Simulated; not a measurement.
GaPd3N:
```cif
data_GaNPd3
_chemical_formula_sum 'Ga1 Pd3 N1'
_space_group_name_H-M_alt 'Pm-3m'
_space_group_IT_number 221
_space_group_name_Hall '-P 4 2 3'
_cell_length_a 4.08506
_cell_length_b 4.08506
_cell_length_c 4.08506
_cell_angle_alpha 90.000
_cell_angle_beta 90.000
_cell_angle_gamma 90.000
loop_
_atom_site_label
_atom_site_type_symbol
_atom_site_symmetry_multiplicity
_atom_site_Wyckoff_symbol
_atom_site_fract_x
_atom_site_fract_y
_atom_site_fract_z
_atom_site_occupancy
Ga1 Ga 1 a 0.00000 0.00000 0.00000 1
Pd1 Pd 3 c 0.00000 0.50000 0.50000 1
N1 N 1 b 0.50000 0.50000 0.50000 1
```

Relaxed with PBEsol.

Task: Decompose the optical modes at the zone centre into irreducible representations, and say which are infrared and Raman allowed.

Result: Point group m-3m: Γ_opt = 3T1u + T2u. Infrared: T1u. Raman: none.

Task: Assign frequencies (DFPT, PBEsol in a plane-wave PAW code).

Result: T2u 59i, T1u 56, T1u 158, T1u 519 cm⁻¹.

The start of the workflow was typed in or built on a structure type; neither database checked (COD, Materials Project) lists it. Its standing as an ambient phase is unchecked. Symmetry was held in the PBEsol relaxation. At this level the phase is dynamically unstable (imaginary phonons). No spin polarisation was allowed. As this level gives no gap, phonon frequencies hold no LO–TO term and depend on the k-mesh and smearing (Fermi–Dirac, 0.1 eV here). Spin–orbit coupling is left out wherever it is not named.

Potentials: the earlier of the program's two PAW sets. The files were generated under PBE; for other functionals the program regenerates the frozen cores, and for LDA and PBEsol the local potential too.
